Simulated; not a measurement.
Molecular dynamics on a 1×1×1 supercell (4 atoms) of RbLaS2 (R-3m), relaxed with r2SCAN. Forces come from PBE: a Nosé-Hoover thermostat at fixed volume, 1300 K, steps of 1.5 fs. Computed, non-magnetic; the trajectory is short and the cell small, so nothing here is a converged average.

```yaml
crystal:
  lattice:
    - [2.1578729616, 1.2458485353, 7.6598450468]
    - [-2.1578729616, 1.2458485353, 7.6598450468]
    - [0.0, -2.4916970705, 7.6598450468]
  atoms:
    - { symbol: Rb, position: [0.0, 0.0, 0.0] }
    - { symbol: La, position: [0.5, 0.5, 0.5] }
    - { symbol: S, position: [0.2330588998, 0.2330588998, 0.2330588998] }
    - { symbol: S, position: [0.7669411002, 0.7669411002, 0.7669411002] }
kpoints:
  mp_grid: { grid: [4, 4, 4] }
hamiltonian:
  xc: pbe
scf:
  occupations: { method: fermi_dirac, width: 0.112 }
md:
  ensemble: nvt_nose_hoover
  temperature: 1300
  timestep: 1.5
  n_steps: 30
  initial_velocities: maxwell_boltzmann
  seed: 321
```

Command: `dft run input.yaml --threads 4 --pin off --max-ram 3686MiB --backend cpu --events-out ev --progress --plain --runs-dir out`.

**Question.** What wall time did it need on 4 threads of Arm Neoverse N1, with other jobs on the host, and what peak of host memory did it reach?

**Answer.** About 78 s, with a peak of 0.47 GiB.

```csv
step,t (fs),T (K),free energy F from step 0 (meV/atom),kinetic energy (meV/atom),largest force (eV/Å)
0,0,1300,0.0,126.0,0.04
1,1.5,1296,0.4,125.6,0.12
2,3,1286,1.4,124.6,0.19
3,4.5,1270,3.0,123.1,0.26
4,6,1248,5.1,120.9,0.35
5,7.5,1220,7.8,118.3,0.44
6,9,1187,11.0,115.1,0.53
7,10.5,1149,14.7,111.4,0.63
8,12,1106,18.9,107.2,0.72
9,13.5,1059,23.5,102.6,0.81
10,15,1008,28.4,97.7,0.91
11,16.5,954,33.7,92.5,1.00
12,18,897,39.3,87.0,1.09
13,19.5,839,45.0,81.3,1.18
14,21,779,50.8,75.5,1.27
15,22.5,719,56.7,69.7,1.35
16,24,660,62.6,64.0,1.43
17,25.5,602,68.3,58.3,1.50
18,27,546,73.8,52.9,1.57
19,28.5,493,79.1,47.8,1.63
20,30,443,84.0,42.9,1.69
21,31.5,398,88.5,38.6,1.74
22,33,358,92.5,34.7,1.78
23,34.5,323,95.9,31.4,1.81
24,36,295,98.8,28.6,1.83
25,37.5,273,101.0,26.5,1.84
26,39,259,102.5,25.1,1.84
27,40.5,251,103.4,24.3,1.84
28,42,250,103.6,24.3,1.82
29,43.5,257,103.1,24.9,1.79
30,45,270,102.0,26.2,1.75
```

The temperature starts at 1300 K, is lowest at step 28 (250 K, 42 fs) and ends at 270 K. The thermostat hasn't had time to restore it. The atoms start on their lattice sites with kinetic energy alone, so much of it first passes into potential energy. 

Positions (Å) and forces (eV/Å) at step 30:
```
Rb   0.152  -0.113   0.017    -0.275   0.396  -0.185
La  -0.081   0.010  11.433     0.678   0.479   1.544
S   -0.128  -0.042   5.537     0.423   0.162  -1.095
S    0.073   0.302  17.644    -0.827  -1.037  -0.263
```
